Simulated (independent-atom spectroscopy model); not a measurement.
## X-ray fluorescence of Li₂In

Material: Li₂In, density 3.869 g/cm³ (from a DFT-relaxed cell). Calculated with the Sherman equation for a thick sample under monochromatic light: primary fluorescence only, ideal detector. Only a fixed set of main lines is modelled (Kα, Kβ; from Sc Lℓ, Lη, Lα, Lβ1-4,6,15, Lγ1-3; from Gd Mα and Mβ, which are rough), and Siegbahn partners within 80 eV are merged at their weighted mean. Lines under 1 keV or 0.3 % are left out.

Conditions: 20.216 keV photons, incidence 45°, take-off 45° from the surface.

```
energy (keV)  assignment  relative intensity  depth (μm)
       2.905       In Lℓ                 2.8         3.2
       3.112       In Lη                 1.0         3.7
       3.286    In Lα1,2               100.0         4.2
       3.487      In Lβ1                46.1         4.9
       3.559    In Lβ3,4                28.1         5.1
       3.608      In Lβ6                0.93         5.3
       3.714   In Lβ2,15                14.7         5.7
       3.922      In Lγ1                 2.3         2.1
       4.160    In Lγ2,3                 1.9         1.8
```

The depth is the 1/e sampling depth of each line in this geometry.

No peak is listed for Li: its lines are not excited, lie outside the range or fall under the cut.
